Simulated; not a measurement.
Here is the system:

BeBr2:
```xyz
6
Lattice="-2.8846 5.3731 2.7795 2.8846 -5.3731 2.7795 2.8846 5.3731 -2.7795" Properties=species:S:1:pos:R:3 pbc="T T T"
Be     0.0000     0.0000     1.3897
Be     0.0000     0.0000     4.1692
Br     1.1981     1.2005     0.0000
Br     1.6865     4.1727     2.7795
Br     1.1981    -1.2005     2.7795
Br     1.6865     6.5736     0.0000
```

This is the r²SCAN-relaxed structure.

Task: All from DFT-r²SCAN with PAW potentials, unless another level is named. Estimate the smallest direct gap on the standard path.

Result: 6.23 eV.

Task: And the formation energy from the elements (no fitted shifts)?

Result: -1.16 eV/atom.

Task: Predict the band gap.

Result: 5.96 eV (indirect).

Task: And the conduction-band minimum?

Result: at Γ.

Space group Ibam. The first step of the workflow began from a Materials Project structure, measured or hypothetical; the Crystallography Open Database files this formula in space group No. 72, but the cells were not matched. Its standing as an ambient phase is unchecked. Symmetry was held in the r²SCAN relaxation; its stability against distortions is not shown here. A crystal of weakly bound chains computed without a dispersion correction: the cell and the soft elastic constants depend strongly on that. The references are the lowest solids computed at this level, not always the standard phases. Scalar-relativistic: spin–orbit coupling is off unless named, which matters more the heavier the elements.

Potentials: the later of the program's two PAW sets.
